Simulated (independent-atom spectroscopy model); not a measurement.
## X-ray reflectivity of Nb₂O₅ / Fe / Si

Model calculation of the specular X-ray reflectivity by Parratt recursion with Névot-Croce roughness and Henke factors; no beam divergence or background; θ is the grazing angle of incidence, not 2θ. Photon energy 17479.3 eV; layers from the top.

```
layer  density (g/cm³)  thickness (nm)  roughness of its top (nm)
Nb₂O₅             4.05            12.9                       0.31
   Fe             6.71            19.3                        0.2
   Si             2.33       substrate                       0.86
```

| θ (°) | log₁₀ R |
| --- | --- |
| 0.06 | -0.01 |
| 0.07 | -0.01 |
| 0.08 | -0.01 |
| 0.09 | -0.01 |
| 0.1 | -0.01 |
| 0.11 | -0.02 |
| 0.12 | -0.02 |
| 0.13 | -0.03 |
| 0.14 | -0.06 |
| 0.15 | -0.13 |
| 0.16 | -0.29 |
| 0.17 | -0.37 |
| 0.18 | -0.49 |
| 0.19 | -0.95 |
| 0.2 | -1.72 |
| 0.21 | -1.18 |
| 0.22 | -1.07 |
| 0.23 | -1.26 |
| 0.24 | -1.78 |
| 0.25 | -2.99 |
| 0.26 | -2.64 |
| 0.27 | -2.43 |
| 0.28 | -2.89 |
| 0.29 | -3.47 |
| 0.3 | -2.38 |
| 0.31 | -2.03 |
| 0.32 | -1.95 |
| 0.33 | -2.07 |
| 0.34 | -2.39 |
| 0.35 | -2.87 |
| 0.36 | -2.88 |
| 0.37 | -2.62 |
| 0.38 | -2.56 |
| 0.39 | -2.72 |
| 0.4 | -3.13 |
| 0.41 | -3.78 |
| 0.42 | -3.48 |
| 0.43 | -3.16 |
| 0.44 | -3.14 |
| 0.45 | -3.34 |
| 0.46 | -3.56 |
| 0.47 | -3.33 |
| 0.48 | -3.04 |
| 0.49 | -2.90 |
| 0.5 | -2.91 |
| 0.51 | -3.06 |
| 0.52 | -3.37 |
| 0.53 | -3.88 |
| 0.54 | -4.31 |
| 0.55 | -4.20 |

The reflectivity stays below one half from 0.17° on. Away from its ends the grid shows 7 minima deeper than 0.02 in log₁₀ R, and log₁₀ R is -4.2 at 0.55°.
